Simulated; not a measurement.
Given:

Rb2PdF6:
```xyz
9
Lattice="0.0000 4.1182 4.1182 4.1182 0.0000 4.1182 4.1182 4.1182 0.0000" Properties=species:S:1:pos:R:3 pbc="T T T"
Rb     6.1772     6.1772     6.1772
Rb     2.0591     2.0591     2.0591
Pd     0.0000     0.0000     0.0000
F      4.1182     4.1182     6.3387
F      4.1182     4.1182     1.8976
F      6.3387     4.1182     4.1182
F      1.8976     4.1182     4.1182
F      4.1182     6.3387     4.1182
F      4.1182     1.8976     4.1182
```

This is the LDA-relaxed structure.

### Question
All from LDA in a plane-wave PAW code, unless another level is named. Predict the Debye temperature from the elastic constants.

### Answer
209 K.

### Question
Next, the highest zone-centre frequency (without LO–TO term)?

### Answer
18.49 THz.

### Question
Predict the elastic constants (relaxed ions, GPa).

### Answer
C11 = 40.4, C12 = 19.5, C44 = 12.0.

Space group Fm-3m. The workflow started from a Materials Project entry (that database holds measured and hypothetical structures alike); the Crystallography Open Database files this formula in space group No. 225, but the cells were not matched. Its standing as an ambient phase is unchecked. Symmetry was held in the LDA relaxation; phonons on a q-mesh show no instability. No spin polarisation was allowed.

Potentials: the later of the program's two PAW sets.
